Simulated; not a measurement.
TiCu:
```cif
data_Cu2Ti2
_chemical_formula_sum 'Ti2 Cu2'
_space_group_name_H-M_alt 'P 1'
_space_group_IT_number 1
_cell_length_a 3.12476
_cell_length_b 3.12476
_cell_length_c 5.91761
_cell_angle_alpha 90.000
_cell_angle_beta 90.000
_cell_angle_gamma 90.000
loop_
_space_group_symop_operation_xyz
  'x, y, z'
loop_
_atom_site_label
_atom_site_type_symbol
_atom_site_fract_x
_atom_site_fract_y
_atom_site_fract_z
_atom_site_occupancy
Ti1 Ti 0.00000 0.50000 0.35555 1
Ti2 Ti 0.50000 0.00000 0.64445 1
Cu1 Cu 0.00000 0.50000 0.88923 1
Cu2 Cu 0.50000 0.00000 0.11077 1
```

Relaxed with PBE.

Question: Which orbitals make up the states near the Fermi level in PBE (plane waves, PAW)?

Answer: Within 0.5 eV of the Fermi level: Ti 3d 69 %, outside the projected shells 18 %. Projections are on Löwdin-orthogonalised atomic valence shells; empty p or d shells of many metals are not among them.

Question: Tabulate the density of states.

Answer: States/eV per cell of 4 atoms, in 0.25 eV bins, energy from the Fermi level.

| E (eV) | total | Cu 3d | Ti 3d | Cu 4s |
|---|---|---|---|---|
| -7.85 | 0.10 | 0.00 | 0.00 | 0.06 |
| -7.60 | 0.25 | 0.00 | 0.00 | 0.15 |
| -7.35 | 0.39 | 0.00 | 0.00 | 0.25 |
| -7.10 | 0.42 | 0.01 | 0.01 | 0.27 |
| -6.85 | 0.43 | 0.01 | 0.01 | 0.28 |
| -6.60 | 0.45 | 0.01 | 0.02 | 0.29 |
| -6.35 | 0.47 | 0.02 | 0.02 | 0.30 |
| -6.10 | 0.49 | 0.03 | 0.03 | 0.31 |
| -5.85 | 0.53 | 0.05 | 0.04 | 0.32 |
| -5.60 | 0.61 | 0.08 | 0.05 | 0.34 |
| -5.35 | 0.79 | 0.13 | 0.07 | 0.37 |
| -5.10 | 1.02 | 0.25 | 0.09 | 0.41 |
| -4.85 | 1.48 | 0.55 | 0.13 | 0.46 |
| -4.60 | 3.12 | 1.83 | 0.26 | 0.60 |
| -4.35 | 4.52 | 3.41 | 0.32 | 0.46 |
| -4.10 | 7.50 | 6.21 | 0.53 | 0.19 |
| -3.85 | 11.54 | 10.28 | 0.56 | 0.17 |
| -3.60 | 11.42 | 10.03 | 0.82 | 0.15 |
| -3.35 | 8.84 | 7.98 | 0.57 | 0.05 |
| -3.10 | 8.82 | 7.62 | 0.69 | 0.09 |
| -2.85 | 13.46 | 12.12 | 0.68 | 0.19 |
| -2.60 | 9.11 | 8.63 | 0.24 | 0.10 |
| -2.35 | 3.82 | 3.01 | 0.28 | 0.24 |
| -2.10 | 2.57 | 1.32 | 0.55 | 0.30 |
| -1.85 | 2.95 | 1.02 | 1.15 | 0.41 |
| -1.60 | 1.97 | 0.55 | 0.85 | 0.28 |
| -1.35 | 3.95 | 0.73 | 2.13 | 0.38 |
| -1.10 | 4.67 | 0.63 | 3.02 | 0.24 |
| -0.85 | 5.87 | 0.54 | 4.54 | 0.26 |
| -0.60 | 3.21 | 0.12 | 2.64 | 0.13 |
| -0.35 | 2.93 | 0.13 | 2.07 | 0.15 |
| -0.10 | 2.62 | 0.13 | 1.72 | 0.12 |
| 0.15 | 2.34 | 0.11 | 1.52 | 0.09 |
| 0.40 | 1.81 | 0.09 | 1.34 | 0.05 |
| 0.65 | 2.85 | 0.15 | 2.49 | 0.03 |
| 0.90 | 6.85 | 0.34 | 6.17 | 0.07 |
| 1.15 | 6.35 | 0.38 | 5.56 | 0.07 |
| 1.40 | 5.27 | 0.31 | 4.37 | 0.09 |
| 1.65 | 6.72 | 0.34 | 5.39 | 0.22 |
| 1.90 | 5.57 | 0.24 | 4.47 | 0.11 |
| 2.15 | 1.55 | 0.06 | 1.25 | 0.02 |
| 2.40 | 1.46 | 0.03 | 1.26 | 0.01 |
| 2.65 | 3.62 | 0.06 | 3.28 | 0.02 |
| 2.90 | 5.35 | 0.07 | 4.93 | 0.06 |

Space group P4/nmm. The first step of the workflow began from a Materials Project structure, measured or hypothetical; the Crystallography Open Database files this formula in space group No. 129, but the cells were not matched. Its standing as an ambient phase is unchecked. Symmetry was held in the PBE relaxation; of distortions, only those at the zone centre were tested. The run is not spin-polarised.

Potentials: the later of the program's two PAW sets.
